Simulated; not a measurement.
## P (space group R-3m): energy over volume and axial ratio

P (space group R-3m)

```
CELL_PARAMETERS angstrom
      1.72040     0.99328     2.92844
     -1.72040     0.99328     2.92844
      0.00000    -1.98655     2.92844
ATOMIC_POSITIONS crystal
  P  0.23386 0.23386 0.23386
  P  0.76614 0.76614 0.76614
```

The relaxed cell is deformed in two ways at once: its volume V is scaled, and at that volume it is stretched along z (the c axis of the conventional cell) so that c/a changes. Fractional atomic positions are held.

All values below come from PBEsol (plane waves to 420 eV, PAW, scalar-relativistic). k mesh 16×16×16 (Γ-centred), Fermi-Dirac smearing 0.05 eV. Energies are smeared free energies. Stress and pressure are positive under compression. As the atoms are clamped, bonds stretch with the cell, which overstates energies and stresses. With partly filled bands, the response to shear is sensitive to the k mesh, so small differences along c/a are uncertain. P was relaxed with its symmetry unable to fall. This structure of P comes from the Materials Project and wasn't matched to a measured cell, so whether it has been observed is unchecked; the measured ambient cells at hand have space group No. 13 or 64. The zero of ΔE is the relaxed starting cell.

ΔE (meV/atom), with V/V₀ across and (c/a)/(c/a)₀ down:

| (c/a)/(c/a)₀ \ V/V₀ | 0.960 | 0.973 | 0.987 | 1.000 | 1.013 | 1.027 | 1.040 |
|---|---|---|---|---|---|---|---|
| 0.920 | 29 | 26 | 26 | 27 | 30 | 34 | 40 |
| 0.947 | 16 | 13 | 11 | 12 | 14 | 17 | 22 |
| 0.973 | 10 | 5 | 3 | 3 | 4 | 7 | 12 |
| 1.000 | 9 | 4 | 1 | 0 | 1 | 3 | 7 |
| 1.027 | 12 | 7 | 4 | 2 | 3 | 5 | 8 |
| 1.053 | 20 | 14 | 10 | 8 | 8 | 10 | 13 |
| 1.080 | 32 | 26 | 21 | 19 | 18 | 19 | 22 |

σxx (GPa), with V/V₀ across and (c/a)/(c/a)₀ down:

| (c/a)/(c/a)₀ \ V/V₀ | 0.960 | 0.973 | 0.987 | 1.000 | 1.013 | 1.027 | 1.040 |
|---|---|---|---|---|---|---|---|
| 0.920 | -0.1 | -1.8 | -3.4 | -4.9 | -6.3 | -7.6 | -8.8 |
| 0.947 | 1.7 | 0.0 | -1.7 | -3.2 | -4.7 | -6.0 | -7.3 |
| 0.973 | 3.5 | 1.7 | 0.0 | -1.5 | -3.0 | -4.4 | -5.6 |
| 1.000 | 5.1 | 3.3 | 1.6 | 0.0 | -1.5 | -2.9 | -4.2 |
| 1.027 | 6.5 | 4.6 | 2.9 | 1.3 | -0.2 | -1.6 | -2.9 |
| 1.053 | 7.9 | 6.0 | 4.2 | 2.6 | 1.1 | -0.4 | -1.8 |
| 1.080 | 9.4 | 7.4 | 5.6 | 4.0 | 2.4 | 0.9 | -0.5 |

Read from the data:

| Quantity | Result |
|---|---|
| Lowest place on the grid | V/V₀ = 1.000, (c/a)/(c/a)₀ = 1.000 (0 meV/atom) |
| Highest place on the grid | V/V₀ = 1.040, (c/a)/(c/a)₀ = 0.920 (40 meV/atom) |

(A scan under strain: stresses follow from slopes of the energy per volume, elastic moduli from its curvatures.)
